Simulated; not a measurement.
Taking Ca out of CaAu5

These are results of DFT PBE, scalar-relativistic, plane waves, PAW, not measurements.

Settings: cutoff 420 eV, Γ-centred mesh 8×8×8 on the computed 6-atom cell, Gaussian smearing of 0.10 eV; no spin polarisation for the host; each changed cell takes a mesh and smearing chosen by its own gap and starts from the host's moments or customary ones, or runs without spin. Cells and atoms are relaxed to the nearest stationary point that keeps the symmetry of their start (forces under 0.02 to 0.04 eV/Å, stress under 0.1 to 0.2 GPa); energies are at zero smearing, without zero-point or thermal terms.

Relaxed CaAu5 (gap on the mesh 0 eV):

```yaml
crystal:
  lattice:
    - [0.00000, 3.93115, 3.93115]
    - [3.93115, 0.00000, 3.93115]
    - [3.93115, 3.93115, 0.00000]
  atoms:
    - { symbol: Ca, position: [0.00000, 0.00000, 0.00000] }
    - { symbol: Au, position: [0.25000, 0.25000, 0.25000] }
    - { symbol: Au, position: [0.62472, 0.62472, 0.62472] }
    - { symbol: Au, position: [0.12585, 0.62472, 0.62472] }
    - { symbol: Au, position: [0.62472, 0.62472, 0.12585] }
    - { symbol: Au, position: [0.62472, 0.12585, 0.62472] }
```

Cases, by atom numbers of the cell above: (1) atom 1 removed.

Give for each case the energy to move one Ca into Ca metal, the mean voltage and the change of the cell.

| case | formula | energy per Ca (eV) | mean voltage against Ca (V) | ΔV (%) | principal strains (%) | space group | gap (eV) |
| --- | --- | --- | --- | --- | --- | --- | --- |
| 1 | Au | 3.66 | 1.83 | -5.1 | -1.7 -1.7 -1.7 | F-43m | 0 |

What happens when all Ca is exchanged for Na?

The exchange against the metals takes 1.60 eV per ion, the volume changes by -1.5 % (F-43m, gap 0 eV).

Emptied cells are the nearest stationary points that keep their symmetry and need not be the stable phases of those compositions. In an alloy the metal atoms rearrange easily as Ca leaves, so real voltages are set by the stable phases and can be far lower. Voltages count 2 electrons per Ca.

Spin-orbit coupling is left out.

Cost: 3 runs of about 3.6 core-minutes in all, on Arm Neoverse V2 (shared hosts).